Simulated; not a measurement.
One crystal and one scan (energy over volume and axial ratio) at two levels, r2SCAN (plane waves to 500 eV, PAW, scalar-relativistic) and PBE (plane waves to 420 eV, PAW, scalar-relativistic), each from its own relaxed cell and on its own mesh. The cell shown is that of r2SCAN.

Mg$_{2}$Ge (anti-fluorite)

```
CELL_PARAMETERS angstrom
      0.00000     3.18355     3.18355
      3.18355     0.00000     3.18355
      3.18355     3.18355     0.00000
ATOMIC_POSITIONS crystal
  Ge 0.00000 0.00000 0.00000
  Mg 0.25000 0.25000 0.25000
  Mg 0.75000 0.75000 0.75000
```

The relaxed cell is deformed in two ways at once: its volume V is scaled, and at that volume it is stretched along z (the c axis of the conventional cell) so that c/a changes. Fractional atomic positions are held.

E stands for the smeared free energy. Mg2Ge was relaxed with its symmetry unable to fall. As the smearing reaches across the gap at some points, the response to shear is sensitive to the k mesh, so small differences along c/a are uncertain. Percentages come from the unrounded values.

Results of r2SCAN:

| Item | Value |
|---|---|
| Lattice constant a (Å) | 6.367 |
| Band gap of the relaxed cell, no spin-orbit coupling (eV) | 0.44 |
| Shear modulus C′ = (C11 − C12)/2 (fit, atoms clamped) (GPa) | 51 |

Question: Estimate the PBE values.

Answer: 
```json
[
 {"quantity": "Lattice constant a (Å)", "PBE": "6.421", "r2SCAN − PBE": "-0.054 (-0.8 %)"},
 {"quantity": "Band gap of the relaxed cell, no spin-orbit coupling (eV)", "PBE": "0.17", "r2SCAN − PBE": "+0.27"},
 {"quantity": "Shear modulus C′ = (C11 − C12)/2 (fit, atoms clamped) (GPa)", "PBE": "43", "r2SCAN − PBE": "+8 (+20 %)"}
]
```

r2SCAN gives the higher value for: band gap of the relaxed cell, no spin-orbit coupling; shear modulus C′. r2SCAN gives the lower value for: lattice constant a. Neither level is exact: the differences show how much the result hangs on the functional.

(A scan under strain: stresses follow from slopes of the energy per volume, elastic moduli from its curvatures.)
